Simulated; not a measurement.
## How far is this Te3Pt2 from the hull?

Method: DFT PBE, scalar-relativistic, plane waves, PAW. Settings: cutoff 420 eV, Γ-centred meshes spaced at most about 0.3 Å⁻¹, and about 0.25 Å⁻¹ or finer for metals (2π included), Gaussian smearing. No spin polarisation.

Formation energies are uncorrected and refer to the elements' standard structures at the same level.

Temperature and zero-point effects are left out. No dispersion correction is applied, so the spacing and binding between layers, chains or molecules are poorly described (R-3m), and this can change margins and order among such cells. Spin–orbit coupling, which can matter for Pt and Te, is left out. The reference form of Te is held partly by dispersion forces, which this level lacks.

The competitors are the elements and 4 reference phases of this chemical system (from databases or known types: Te2Pt, Te3Pt2, Te4Pt3, TePt), relaxed at the same level; other known phases may be missing.

The candidate was reached from: random cell.

```cif
data_structure
_symmetry_space_group_name_H-M 'P 1'
_symmetry_Int_Tables_number 1
_cell_length_a 5.1192
_cell_length_b 5.1192
_cell_length_c 5.1192
_cell_angle_alpha 82.690
_cell_angle_beta 82.690
_cell_angle_gamma 82.690
_cell_volume 131.14
loop_
_atom_site_label
_atom_site_type_symbol
_atom_site_fract_x
_atom_site_fract_y
_atom_site_fract_z
_atom_site_occupancy
Te1 Te 0.20234 0.50000 0.79766 1
Te2 Te 0.79766 0.20234 0.50000 1
Te3 Te 0.50000 0.79766 0.20234 1
Pt1 Pt 0.30181 0.30181 0.30181 1
Pt2 Pt 0.69819 0.69819 0.69819 1
```

Problem. Where does it stand against these competitors?

Solution. Not the lowest form: another structure of the same formula lies lower. Its formation energy is -0.103 eV/atom. The lowest competing phase at this composition is this:

| phase | space group | source | share of atoms | ΔE_f (eV/atom) |
| --- | --- | --- | --- | --- |
| Te3Pt2 | R-3m (No. 166) | Materials Project | 1.0000 | -0.376 |

The candidate lies 0.27 eV/atom above this phase. The candidate matches no cell in the subsets of the Crystallography Open Database and the Materials Project at hand. The margin is far too high for a likely synthesis.
